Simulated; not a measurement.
Ge2W:
```
CELL_PARAMETERS angstrom
      0.00000     4.13134     4.55923
      2.38380     0.00000     4.55923
      2.38380     4.13134     0.00000
ATOMIC_POSITIONS crystal
  Ge 0.66473 0.33527 0.66473
  Ge 0.33527 0.66473 0.33527
  Ge 0.58527 0.91473 0.58527
  Ge 0.91473 0.58527 0.91473
  W  0.00000 0.00000 0.00000
  W  0.25000 0.25000 0.25000
```

Relaxed with PBEsol. Special points in fractions of this cell's reciprocal vectors: Γ (0.000, 0.000, 0.000); Y (0.500, 0.000, 0.500); T (1.000, 0.500, 0.500); Z (0.500, 0.500, 0.000); Σ0 (0.000, 0.402, 0.402); U0 (1.000, 0.598, 0.598); C0 (0.500, 0.235, 0.735); A0 (0.500, 0.765, 0.265); L (0.500, 0.500, 0.500).

Q: List the band energies nearest the Fermi level at these points for the unnamed program at the PBEsol level (PAW).

A: In eV from the Fermi level; about four levels below and three above (degenerate sets whole), none deeper than 8.9 eV; points with the same levels are listed once.

| k | below | above |
|---|---|---|
| Γ | -3.06 -2.44 -2.30 -2.17 | 0.46 1.49 1.67 |
| Y | -2.65 -2.65 -0.10 -0.10 | 1.75 1.75 2.68 2.68 |
| T | -2.22 -2.22 -0.97 -0.97 | 0.96 0.96 1.99 1.99 |
| Z | -2.12 -2.12 -1.29 -1.29 | 2.45 2.45 2.83 2.83 |
| Σ0 | -1.69 -1.57 -0.86 -0.84 | 0.06 1.62 2.12 |
| C0 | -3.07 -3.07 -2.75 -2.75 | 0.08 0.08 0.35 0.35 |
| L | -2.72 -1.81 -1.56 -0.29 | 0.10 0.28 1.15 |

Space group Fddd. The cell is a constructed one: a structure type filled with these elements; neither database checked (COD, Materials Project) lists it. COD files the formula under space group No. 139. Whether it is the stable phase at ambient conditions was not checked. Symmetry was held in the PBEsol relaxation; whether a distortion lowers the energy is not shown. No spin polarisation was allowed. Scalar-relativistic: spin–orbit coupling is off unless named, which matters more the heavier the elements.

Potentials: the earlier of the program's two PAW sets. The files were generated under PBE; for other functionals the program regenerates the frozen cores, and for LDA and PBEsol the local potential too.
